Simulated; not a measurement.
Input:

PbO:
Space group P4/nmm, origin choice 1 (No. 129); a = 3.9437 Å, b = 3.9437 Å, c = 4.8929 Å, α = 90.00°, β = 90.00°, γ = 90.00°

| atom | site | symmetry | x | y | z |
|---|---|---|---|---|---|
| Pb | 2c | 4mm | 0.5000 | 0.0000 | 0.2408 |
| O | 2a | -4m2 | 0.0000 | 0.0000 | 0.0000 |

This is the LDA-relaxed structure.

Question: All from the unnamed program at the LDA level (PAW), unless another level is named. Estimate the static dielectric constant ε0 (ions relaxed, cell fixed).

Answer: 19.3 (xx = yy), 9.59 (zz).

Question: Predict the electronic dielectric constant ε∞ (DFPT).

Answer: 7.03 (xx = yy), 6.39 (zz).

Question: Give the Born charges (a third of the trace).

Answer: Pb +2.91, O -2.91 e.

Symmetry was held in the LDA relaxation; phonons on a q-mesh show no instability. A crystal of weakly bound layers computed without a dispersion correction: the cell and the soft elastic constants depend strongly on that. Scalar-relativistic: spin–orbit coupling is off unless named, which matters more the heavier the elements.

Potentials: the later of the program's two PAW sets.
